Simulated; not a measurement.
CdS:
```
CdS
1.0
    0.00000     2.74738     2.74738
    2.74738     0.00000     2.74738
    2.74738     2.74738     0.00000
Cd S
1 1
Cartesian
  0.00000   0.00000   0.00000
  2.74738   2.74738   2.74738
```

Relaxed with PBE.

Q: Give the Bader charges and basin volumes of the independent atoms, DFT-PBE with PAW potentials.

A: 

```csv
atom,Bader charge (e),Bader volume (Å³)
Cd1,+0.93,17.3
S2,-0.93,24.1
```

Space group Fm-3m (rock salt). This is a known high-pressure phase of the composition, computed here at zero pressure and temperature. Symmetry was held in the PBE relaxation. At this level the phase is dynamically unstable (imaginary phonons).

Potentials: the later of the program's two PAW sets.
